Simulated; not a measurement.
How far is this BW₃ from the hull?

All numbers below come from DFT PBE, scalar-relativistic, plane waves, PAW. All cells share a 420 eV cutoff and Γ-centred k meshes spaced at most about 0.3 Å⁻¹ (about 0.25 or finer for metals, 2π included). No spin polarisation.

The zero of energy is the elements' standard structures at the same level; no fitted shifts are applied.

All energies are static (0 K, no zero-point motion). These runs have no spin–orbit coupling, which can matter for W.

The competitors are the elements and 5 reference phases of this chemical system (from databases or known types: B2W, B4W, B5W2, BW, BW2), relaxed at the same level; other known phases may be missing.

The candidate was reached from: VGe3 type (Pm-3n).

```
B W
1.0
     4.80880    0.00000    0.00000
     0.00000    4.80880    0.00000
     0.00000    0.00000    4.80880
B W
2 6
Direct
  0.00000 0.00000 0.00000
  0.50000 0.50000 0.50000
  0.25000 0.00000 0.50000
  0.50000 0.75000 0.00000
  0.75000 0.00000 0.50000
  0.50000 0.25000 0.00000
  0.00000 0.50000 0.75000
  0.00000 0.50000 0.25000
```

**Question.** Where does it stand against these competitors?

**Answer.** Not stable. Its formation energy is 0.393 eV/atom. The lowest competing mixture at this composition is this:

```
phase       space group   source  share of atoms  ΔE_f (eV/atom)
    W                 -  element          0.2500           0.000
  BW2  I4/mcm (No. 140)      COD          0.7500          -0.263
```

The mixture lies at -0.197 eV/atom, and the candidate lies 0.59 eV/atom above it. The candidate matches no cell in the subsets of the Crystallography Open Database and the Materials Project at hand. The margin is far too high for a likely synthesis. It has the A15 type.
